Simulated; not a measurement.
Question: Name crystals whose computed values (DFT-PBE with PAW potentials) fall in these windows: highest Γ mode, no LO–TO term (cm⁻¹) 480 to 700; ε0 25 to 33; ε∞ 4.6 to 5.9.

Answer: 

```json
[
 {"crystal": "KNbO3, R3m (K on 3a, Nb on 3a, O on 9b)", "highest Γ mode, no LO–TO term (cm⁻¹)": "587", "ε0": "27.4", "ε∞": "5.10"}
]
```
Others may fit too.

Not the usual ambient phase: KNbO3, R3m (K on 3a, Nb on 3a, O on 9b). The cell was relaxed under the symmetry of its start. Rows with no word on spin ran without spin polarisation. Spin–orbit coupling is left out wherever it is not named.

Potentials: the later of the program's two PAW sets.
